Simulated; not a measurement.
Polymorphs and borrowed structures of LiO2H3

LiO2H3 was placed in 5 structures, taken from a database of computed structures, borrowed from other compounds or built from prototypes, and relaxed with PBEsol and then r2SCAN+rVV10 in a PAW code, symmetry kept. Energies are static, from a final single point; gaps are the least over its mesh and special points. Computed values for non-magnetic cells; some structures come from databases, others from prototypes and may be hypothetical.

```csv
start,ends in,volume (Å³/atom),"energy, r2SCAN+rVV10 (meV/atom)","gap, r2SCAN+rVV10 (eV)",shaken (PBEsol)
database cell C2/m (12 atoms),C2/m,7.32,0,5.47,not tested
ScCo3B2 type (No. 191),P6/mmm,5.66,1694,metal,falls 1486 meV
CsCu3O2 type (No. 164),P-3m1,6.19,198,6.37,falls 136 meV
database cell P-1 (12 atoms),C2/m,7.32,0,5.47,not tested
PrCu3Pd2 type (No. 44),Imm2,9.43,1032,2.56,falls 280 meV
```
Energies count from the lowest cell; the last column tells what a randomly displaced small cell does when relaxed without symmetry, which tests only the distortions that fit it.

Of the symmetric cells the lowest is the one started from database cell C2/m (12 atoms), which ends in C2/m (No. 12), 198 meV an atom below the next (CsCu3O2 type (No. 164)). Other structures, not tried here, could lie lower.

The start from database cell P-1 (12 atoms) relaxes into the same structure as database cell C2/m (12 atoms). The falls are PBEsol's, in meV an atom on the shaken cell's own mesh; a cell that falls isn't a minimum, and its place in the table may change once it distorts.

The cells in order of energy (the first three):
- database cell C2/m (12 atoms): C2/m, 7.32 Å³ an atom. Around Li lie 4 O at 1.95 Å; around H lie 1 O at 1.01 Å; around H lie 1 O at 0.97 Å; around O lie 2 H at 1.01 Å and 2 Li at 1.95 Å; around O lie 1 H at 0.97 Å and 2 Li at 1.95 Å.
- CsCu3O2 type (No. 164): P-3m1, 6.19 Å³ an atom. Li has 6 O at 2.27 Å and 12 H at 2.56 Å; H has 2 O at 1.21 Å and 4 Li at 2.56 Å; O has 3 H at 1.21 Å and 3 Li at 2.27 Å.
- PrCu3Pd2 type (No. 44): Imm2, 9.43 Å³ an atom. Li is surrounded by 4 O at 1.96 Å and 4 H at 2.24–2.61 Å; H is surrounded by 1 H at 0.74 Å and 1 Li at 2.61 Å; H is surrounded by 2 O at 1.17 Å and 2 Li at 2.24 Å; O is surrounded by 1 H at 1.17 Å and 2 Li at 1.96 Å.

The lowest symmetric cell:
```xyz
12
Lattice="3.1262 0.0197 0.0347 -1.2261 5.3362 -0.0383 -1.2456 -0.9424 5.2480" Properties=species:S:1:pos:R:3 pbc="T T T"
Li   -0.6198    0.4847    1.8191
Li    1.2743    3.9288    3.4253
H     1.1248    2.3503    1.2853
H     0.7701    1.3544    0.1011
H    -0.1156    3.0590    5.1433
H    -0.4703    2.0631    3.9591
H    -0.6658    3.8162    1.3445
H     1.3203    0.5973    3.8999
O     0.9460    1.3800    1.0909
O    -0.2915    3.0334    4.1535
O     1.5049    3.9340    1.4922
O    -0.8504    0.4795    3.7521
```

Wall-clock times with 6 to 12 atoms in the input: r2SCAN+rVV10 single point (5 runs), 5.7 to 22 s each; r2SCAN+rVV10 relaxation (5 runs), 18 to 70 s each; PBEsol relaxation (8 runs), 6.9 s to 4 min each. They ran on 2 to 4 threads of various AMD EPYC, Arm Neoverse and Intel Xeon processors. Launch command of the longest: `dft run input.yaml --threads 2 --pin off --max-ram 2211MiB --backend cpu --events-out ev --progress --plain --runs-dir out`. This isn't a like-for-like benchmark. The hosts were shared, and the program was a development build.
